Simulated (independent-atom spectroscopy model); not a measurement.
**X-ray reflectivity of GaP / MoSe₂ / PbS / Cr / SiC**

Simulated: specular X-ray reflectivity by Parratt recursion with Névot-Croce roughness and Henke factors; no beam divergence or background; θ is the grazing angle of incidence, not 2θ. Photon energy 8047.8 eV; layers from the top.

| layer | density (g/cm³) | thickness (nm) | roughness of its top (nm) |
| --- | --- | --- | --- |
| GaP | 3.8 | 2.07 | 0.69 |
| MoSe₂ | 5.99 | 5.21 | 0.52 |
| PbS | 6.49 | 2.89 | 0.72 |
| Cr | 6.69 | 5.83 | 0.96 |
| SiC | 3.21 | substrate | 0.55 |

```csv
θ (°),log₁₀ R
0.1,-0.01
0.15,-0.02
0.2,-0.03
0.25,-0.05
0.3,-0.13
0.35,-0.35
0.4,-1.04
0.45,-3.13
0.5,-1.68
0.55,-1.65
0.6,-2.02
0.65,-2.91
0.7,-3.81
0.75,-2.91
0.8,-2.89
0.85,-3.27
0.9,-4.36
0.95,-4.23
1,-3.69
1.05,-3.69
1.1,-3.98
1.15,-4.26
1.2,-4.11
1.25,-4.02
1.3,-4.17
1.35,-4.68
1.4,-5.71
1.45,-4.82
1.5,-4.51
1.55,-4.56
1.6,-4.96
1.65,-6.40
1.7,-5.45
1.75,-4.92
1.8,-4.82
1.85,-5.00
1.9,-5.52
1.95,-7.02
2,-5.78
2.05,-5.39
2.1,-5.37
2.15,-5.61
2.2,-6.22
2.25,-7.81
2.3,-6.34
2.35,-6.02
2.4,-6.04
2.45,-6.31
2.5,-6.97
2.55,-8.91
2.6,-7.04
2.65,-6.73
2.7,-6.74
2.75,-6.97
2.8,-7.48
2.85,-8.52
2.9,-8.04
2.95,-7.61
3,-7.52
3.05,-7.63
```

The reflectivity stays below one half from 0.35° on. Away from its ends the grid shows 10 minima deeper than 0.02 in log₁₀ R, and log₁₀ R is -7.6 at 3.05°.
